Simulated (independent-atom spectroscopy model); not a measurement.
**YbAl₇Au₃: ion backscattering**

Material: YbAl₇Au₃, density 7.834 g/cm³ (from a DFT-relaxed cell). Calculated for a thin film: kinematic factor at the mean atomic weight, Rutherford cross section in the laboratory frame with L'Ecuyer screening, area = atoms × cross section. Energy loss, isotope splitting and nuclear resonances are left out, resolution is ideal, and atoms about as light as the ion give no peak.

Conditions: 0.1 MeV ¹H ions, scattering angle 170°.

| energy (keV) | assignment | relative intensity | kinematic factor | cross section (b/sr) |
| --- | --- | --- | --- | --- |
| 86.2 | Al | 7.4 | 0.8622 | 21.8 |
| 97.7 | Yb | 26.9 | 0.9772 | 553 |
| 98.0 | Au | 100.0 | 0.9799 | 684 |

Task: How do the shares of the listed intensity compare with the atomic fractions?

Result: Au: 74.4 % of the intensity, 27.3 % of the atoms; Yb: 20.1 % of the intensity, 9.1 % of the atoms; Al: 5.5 % of the intensity, 63.6 % of the atoms. The Rutherford cross section grows roughly as Z².
